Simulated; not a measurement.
Is this ZnSnO₂ stable against decomposition?

These are results of an electronic-structure code, DFT PBE, scalar-relativistic, plane waves, PAW, not measurements. Settings: cutoff 420 eV, Γ-centred meshes spaced at most about 0.3 Å⁻¹, and about 0.25 Å⁻¹ or finer for metals (2π included), Gaussian smearing. No spin polarisation.

Energies over the elements count from the elements' standard structures at the same level (O₂ as a molecule), with no fitted energy shifts. The references include grey tin.

Temperature and zero-point effects are left out. Weakly bound directions are ill-defined at this level, which has no dispersion term (SnO P4/nmm).

The competitors are the elements and 8 reference phases of this chemical system (from databases or known types: Sn3O4, SnO, SnO2, Zn2Sn, Zn3Sn, Zn5O12, ZnO, ZnSnO3), relaxed at the same level; other known phases may be missing.

The candidate was reached from: perovskite family, infinite layers.

```yaml
crystal:
  lattice:
    - [4.05918, 0.00000, 0.00000]
    - [0.00000, 4.05918, 0.00000]
    - [0.00000, 0.00000, 3.45899]
  atoms:
    - { symbol: Zn, position: [0.00000, 0.00000, 0.00000] }
    - { symbol: Sn, position: [0.50000, 0.50000, 0.50000] }
    - { symbol: O, position: [0.50000, 0.00000, 0.00000] }
    - { symbol: O, position: [0.00000, 0.50000, 0.00000] }
```

Task: Into what would it decompose?

Result: Its formation energy is -0.865 eV/atom. The lowest competing mixture at this composition is this:

```tsv
phase	space group	source	share of atoms	ΔE_f (eV/atom)
SnO	P4/nmm (No. 129)	Materials Project	0.5000	-1.261
ZnO	P6_3mc (No. 186)	Materials Project	0.5000	-1.424
```

The mixture lies at -1.342 eV/atom, and the candidate lies 0.48 eV/atom above it. The candidate matches no cell in the subsets of the Crystallography Open Database and the Materials Project at hand. A phase this far over the hull is unlikely to be made.
